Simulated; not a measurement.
A starting guess for TaAs:

```xyz
2
Lattice="3.1822 0.0000 0.0000 0.0000 3.1822 0.0000 0.0000 0.0000 3.1822" Properties=species:S:1:pos:R:3 pbc="T T T"
Ta     0.0000     0.0000     0.0000
As     1.5911     1.5911     1.5911
```

**Question.** What pressure does DFT-PBE with PAW potentials find here?

**Answer.** 5.7 GPa.

**Question.** Cell and atoms are relaxed under the start's symmetry. What changes?

**Answer.** The volume grows by 3.0 % and the energy changes by -8 meV/atom; space group Pm-3m. Structure at the end of this first relaxation, on a coarse k-mesh:
```xyz
2
Lattice="3.2141 0.0000 0.0000 0.0000 3.2141 0.0000 0.0000 0.0000 3.2141" Properties=species:S:1:pos:R:3 pbc="T T T"
Ta     0.0000     0.0000     0.0000
As     1.6070     1.6070     1.6070
```

A made-up cell: these elements were put on the sites of a structure type; neither database checked (COD, Materials Project) lists it. It is not the phase usual at ambient conditions (space group No. 109). The PBE relaxation kept the symmetry of its start; its stability against distortions is not shown here. The run is not spin-polarised. Spin–orbit coupling is left out wherever it is not named.

Potentials: the later of the program's two PAW sets.
